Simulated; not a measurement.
## AcAs (zincblende structure)

Computed with an electronic-structure code (plane waves, PAW, 600 eV cutoff): r²SCAN, scalar-relativistic, no spin polarisation, Γ-centred 6×6×6 mesh, 0.05 eV Gaussian smearing. The datasets are the program's generated set soft_2.

```
Ac As
1.0
     0.00000    3.52156    3.52156
     3.52156    0.00000    3.52156
     3.52156    3.52156    0.00000
Ac As
1 1
Cartesian
  0.0000 0.0000 0.0000
  1.7608 1.7608 1.7608
```

The cell came from substitution into a structure type; whether the compound takes it is for experiment to say.

Elastic constants come from the stress of slightly strained cells with relaxed atoms, in GPa, Voigt order xx, yy, zz, yz, xz, xy in the Cartesian frame of the vectors above.

Problem. Give the elastic tensor.

Solution. 
```
43.2 39.4 39.4  0.0  0.0  0.0
39.4 43.2 39.4  0.0  0.0  0.0
39.4 39.4 43.2  0.0  0.0  0.0
 0.0  0.0  0.0  8.3  0.0  0.0
 0.0  0.0  0.0  0.0  8.3  0.0
 0.0  0.0  0.0  0.0  0.0  8.3
```

Problem. Is the crystal mechanically stable, and what are its polycrystalline moduli?

Solution. Stable against homogeneous strain: the smallest eigenvalue of the tensor is 3.8 GPa. Hill averages: K = 41 GPa, G = 4.7 GPa, E = 13.4 GPa, ν = 0.44.

For a cubic crystal three numbers say it all: C11 = 43.2, C12 = 39.4, C44 = 8.3 GPa. K = (C11 + 2C12)/3 = 40.7 GPa. The two shear moduli are C44 and C′ = (C11 − C12)/2 = 1.9 GPa, so Zener's ratio C44/C′ is 4.39: the crystal is stiffest along ⟨111⟩ and softest along ⟨100⟩. The Cauchy pressure C12 − C44 is 31 GPa; pair forces would make it zero if every atom sat on a centre of inversion, which isn't so here, so internal relaxation also enters.

The equation of state, an independent route, gives B0 = 41 GPa, against 41 GPa here.

 Spin–orbit coupling, which matters for such heavy elements, is left out.

Wall-clock times with 2 atoms in the input, where recorded: r2SCAN single point (6 runs), 4.9 to 29 s each; r2SCAN elastic-constant run, 98 s. They ran on 2 threads of Arm Neoverse V2. Launch command: `dft run input.yaml --threads 2 --pin off --max-ram 3072MiB --backend cpu --events-out ev --progress --plain --runs-dir out`. This isn't a like-for-like benchmark. The hosts were shared with other jobs. The program was a development build.
